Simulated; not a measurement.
Relaxed ZrSi$_{2}$ (C49 type, space group Cmcm):

```
ZrSi2
1.0
    1.85222    -7.39608     0.00000
    1.85222     7.39608     0.00000
    0.00000     0.00000     3.67894
Si Zr
4 2
Cartesian
  1.85222  -6.60976   2.75920
  1.85222   6.60976   0.91973
  1.85222   3.70120   2.75920
  1.85222  -3.70120   0.91973
  1.85222  -1.55869   2.75920
  1.85222   1.55869   0.91973
```

In each cell atom 4 (Si, nearest neighbour Si at 2.610 Å; its periodic images, 3.7 Å or more away, move with it) moves by s·(1.000, 0.000, 0.000) (along Cartesian x), the rest being held.

All values below come from PBE (plane waves to 420 eV, PAW, scalar-relativistic). k mesh 10×10×10 (Γ-centred), Fermi-Dirac smearing 0.05 eV. E stands for the smeared free energy. With partly filled bands, energies and forces of such displacements shift with the k mesh and the smearing. Relaxed ZrSi2 has the space group of a phase filed in the COD or a table of measured cells, and wasn't matched to it further. ZrSi2 is run without spin polarisation. ZrSi2 was relaxed with its symmetry unable to fall. The zero of ΔE is the undisplaced structure. The last digit holds for this mesh only.

```
s (Å)   ΔE (meV/cell)
------  -------------
-0.520       withheld
-0.416          463.9
-0.312          248.1
-0.208          106.0
-0.104           25.9
0.000             0.0
0.104            25.9
0.208           106.0
0.312           248.1
0.416           463.9
0.520        withheld
```

Q: Fit an even polynomial form (powers 2, 4) to the given rows and predict ΔE at s = 0.520.

A: Least squares on the 9 given rows: ΔE = (2377)·s² + (1757)·s⁴, in meV/cell with s in Å; root-mean-square residual 0.08 meV/cell. At 0.520 the fit gives 771.2 meV/cell; the calculation gives 764.9 meV/cell, so the extrapolation is off by 6.3 (+0.8 %). The quadratic term alone would give 642.7 meV/cell.

(A displaced cell: forces are minus the slopes of the energy, force constants its curvatures, and phonons follow from these.)
